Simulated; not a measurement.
AgAu:
```
CELL_PARAMETERS angstrom
      2.88062     0.00000     0.00000
      0.00000     2.88062     0.00000
      0.00000     0.00000     4.18531
ATOMIC_POSITIONS crystal
  Ag 0.50000 0.50000 0.50000
  Au 0.00000 0.00000 0.00000
```

Relaxed with r²SCAN. Special points in fractions of this cell's reciprocal vectors: Γ (0.000, 0.000, 0.000); X (0.000, 0.500, 0.000); M (0.500, 0.500, 0.000); Z (0.000, 0.000, 0.500); R (0.000, 0.500, 0.500); A (0.500, 0.500, 0.500).

List the band energies nearest the Fermi level at these points for r²SCAN with spin–orbit coupling in a plane-wave PAW code.

In eV from the Fermi level; about four levels below and three above (degenerate sets whole), none deeper than 8.9 eV; points with the same levels are listed once.

| k | below | above |
|---|---|---|
| Γ | -2.59 -2.59 -1.87 -1.87 | 1.14 1.14 6.16 6.16 |
| X | -0.59 -0.59 -0.04 -0.04 | 8.51 8.51 8.83 8.83 |
| M | -2.08 -2.08 -1.48 -1.48 | 1.23 1.23 1.92 1.92 |
| Z | -3.34 -3.34 -2.44 -2.44 | 13.68 13.68 15.34 15.34 |
| R | -0.78 -0.78 -0.23 -0.23 | 2.40 2.40 4.58 4.58 |
| A | -2.88 -2.88 -1.64 -1.64 | 4.85 4.85 5.22 5.22 |

Space group P4/mmm (L1₀ or tetragonal B2). The start of the workflow was typed in or built on a structure type; neither database checked (COD, Materials Project) lists it. Its standing as an ambient phase is unchecked. The cell was relaxed with r²SCAN under the symmetry of its start; its stability against distortions is not shown here. The run is not spin-polarised.

Potentials: the earlier of the program's two PAW sets.
